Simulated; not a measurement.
# Property card for Te₂Pt

Te₂Pt:
```yaml
crystal:
  lattice:
    - [1.98003, 1.14317, 5.72364]
    - [-1.98003, 1.14317, 5.72364]
    - [0.00000, -2.28634, 5.72364]
  atoms:
    - { symbol: Pt, position: [0.00000, 0.00000, 0.00000] }
    - { symbol: Te, position: [0.25052, 0.25052, 0.25052] }
    - { symbol: Te, position: [0.74948, 0.74948, 0.74948] }
```

Space group R-3m (No. 166); conventional cell a = b = 3.9601 Å, c = 17.1709 Å, α = β = 90.00°, γ = 120.00°.

Method: PBE+D3(BJ) (plane waves, PAW). The cell and atoms are relaxed at this level. Other levels are named where they apply.

Cell and energy:

- Volume per atom = 25.91 Å³
- Density = 9.62 g/cm³
- Formation energy from the elements (no fitted shifts) = -325 meV/atom

Electronic structure:

Electronic character: metallic (no gap)
Density of states at the Fermi level: 0.30 states/eV per atom (mean over ±0.08 eV)

A made-up cell: these elements were put on the sites of a structure type; neither database checked (COD, Materials Project) lists it. COD files the formula under space group No. 164, so this cell is another polymorph or a model. Its standing as an ambient phase is unchecked. The PBE+D3(BJ) relaxation kept the symmetry of its start; whether a distortion lowers the energy is not shown. No spin polarisation was allowed. The references are the lowest solids computed at this level, not always the standard phases. Scalar-relativistic: spin–orbit coupling is off unless named, which matters more the heavier the elements.

Potentials: the earlier of the program's two PAW sets.
